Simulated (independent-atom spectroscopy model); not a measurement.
## X-ray reflectivity of C / Si₃N₄ / AlN / MoSe₂ / InP

Model calculation of the specular X-ray reflectivity by Parratt recursion with Névot-Croce roughness and Henke factors; no beam divergence or background; θ is the grazing angle of incidence, not 2θ. Photon energy 8047.8 eV; layers from the top.

```
layer  density (g/cm³)  thickness (nm)  roughness of its top (nm)
    C              2.2            18.1                       0.64
Si₃N₄             3.01            3.39                       0.72
  AlN             3.14            16.5                       0.28
MoSe₂             6.37            1.67                       0.56
  InP             4.81       substrate                       0.56
```

(θ (°), log₁₀ R): (0.070, 0.00), (0.090, 0.00), (0.110, 0.00), (0.130, 0.00), (0.150, 0.00), (0.170, 0.00), (0.190, 0.00), (0.210, -0.01), (0.230, -0.02), (0.250, -0.10), (0.270, -0.17), (0.290, -0.39), (0.310, -1.20), (0.330, -0.83), (0.350, -0.97), (0.370, -1.48), (0.390, -2.61), (0.410, -2.00), (0.430, -1.80), (0.450, -2.08), (0.470, -3.20), (0.490, -2.59), (0.510, -2.02), (0.530, -1.92), (0.550, -2.09), (0.570, -2.62), (0.590, -3.99), (0.610, -2.86), (0.630, -2.55), (0.650, -2.63), (0.670, -3.11), (0.690, -3.70), (0.710, -2.94), (0.730, -2.63), (0.750, -2.62), (0.770, -2.88), (0.790, -3.57), (0.810, -4.17), (0.830, -3.28), (0.850, -3.06)

The reflectivity stays below one half from 0.29° on. Away from its ends the grid shows 6 minima deeper than 0.02 in log₁₀ R, and log₁₀ R is -3.1 at 0.85°.
